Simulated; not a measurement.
## Is this TiVC2 structure a true minimum?

The structure comes from a generated guess, relaxed at this level; another structure or a mixture of phases may lie lower.

These are results of an electronic-structure code, DFT PBE, scalar-relativistic, plane waves, PAW, not measurements. Settings: cutoff 420 eV, Γ-centred mesh 18×18×10 on the computed 4-atom cell, Gaussian smearing of 0.10 eV; no spin polarisation.

The cell below (4 atoms, space group P-6m2 (No. 187)) is relaxed within its symmetry.

```yaml
crystal:
  lattice:
    - [3.06860, 0.00000, 0.00000]
    - [-1.53430, 2.65748, 0.00000]
    - [0.00000, 0.00000, 4.68448]
  atoms:
    - { symbol: Ti, position: [0.00000, 0.00000, 0.50000] }
    - { symbol: V, position: [0.33333, 0.66667, 0.00000] }
    - { symbol: C, position: [0.66667, 0.33333, 0.77131] }
    - { symbol: C, position: [0.66667, 0.33333, 0.22869] }
```

For the test a repeat of it with 8 atoms (edges 3.07, 4.68, 5.31 Å) was strained at random (σ = 1.5 % a component), the atoms were moved at random (σ = 0.05 Å), and all was relaxed again on a coarse 8×6×4 mesh (in the run’s order of axes) with 0.20 eV smearing, with no symmetry imposed.

Trial moments died out on the coarse mesh, so the last step has no spin; another magnetic start might hold.

Question: What happens?

Answer: It returns, within 1 meV/atom of the unmoved cell on that mesh and with the same symmetry when read at 0.1 Å. No instability shows in this cell; modes of other wave vectors, which need another repeat, aren't tested. Another cell of TiVC2 relaxed alike, in R-3m (a Materials Project cell), lies 138 meV/atom lower, so this cell isn't the stable form at this level.

Wall time of the runs with 4 to 8 atoms in the input, where recorded: PBE single point (2 runs), 12 to 17 s each; PBE cell relaxation (3 runs), 2 to 2.6 min each. They ran on one thread of Intel Xeon at 2.7 GHz. Launch command: `dft run input.yaml --threads 1 --pin off --max-ram 2560MiB --backend cpu --events-out ev --progress --plain --runs-dir out`. Each time covers all that its run computed. The hosts were shared, so the times are rough. The program was a development build.
